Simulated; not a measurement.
## Formation energy of ThCrGe (BaPtSb-type structure)

Level of theory: DFT, PBEsol, scalar-relativistic, collinear spin; plane waves to 420 eV with PAW datasets, 8×8×8 k-mesh, Gaussian smearing of 0.05 eV. The datasets are the program's generated set soft_2.

The structure was built from a prototype; whether the compound forms in it isn't claimed.

It takes space group P-6m2 (No. 187, hexagonal). Conventional cell: a = 4.371 Å, b = 4.371 Å, c = 3.882 Å, α = 90.00°, β = 90.00°, γ = 120.00°. Th (site symmetry -6m2) has 6 Cr at 3.18 Å and 6 Ge at 3.18 Å as nearest neighbours. Cr (site symmetry -6m2) is surrounded by 3 Ge at 2.52 Å. Ge (site symmetry -6m2) is surrounded by 3 Cr at 2.52 Å. (Shells end 15 % past the nearest neighbour.)

The elements were computed in their standard states with the same datasets, cutoff and functional (metals past bismuth relaxed, though not below 94.5 % of their measured volumes, the rest of the way estimated from pressure and bulk modulus). The compound's run is ferromagnetic, with site spin moments Th 0.15; Cr 3.00 μB. Absolute energies hang on the potentials; compare differences alone.

Energy of the relaxed cell (3 atoms, smearing extrapolated to zero): -20659.348 eV. Elements, in eV/atom: Th -13056.138, Cr -3349.195, Ge -4253.497.

Q: What is the formation energy?

A: [-20659.348 − (1 × -13056.138 + 1 × -3349.195 + 1 × -4253.497)] / 3 = -0.17 eV/atom, or -17 kJ per mole of atoms.

The value is for 0 K, without zero-point energy. A negative value shows stability against the elements alone, not against other compounds or structures.

No spin–orbit coupling, a notable omission for heavy elements. The run wasn't fully tested for a lower electronic state. Site moments are of spin, integrated over atomic spheres. Only parallel moments were tried, so the real magnetic order may be another.

Time and hardware: a run of the calculation behind this (3 atoms in its input, 2 SCF iterations) took 30 s of wall time on 4 threads (processor not recorded). The program was a development build.
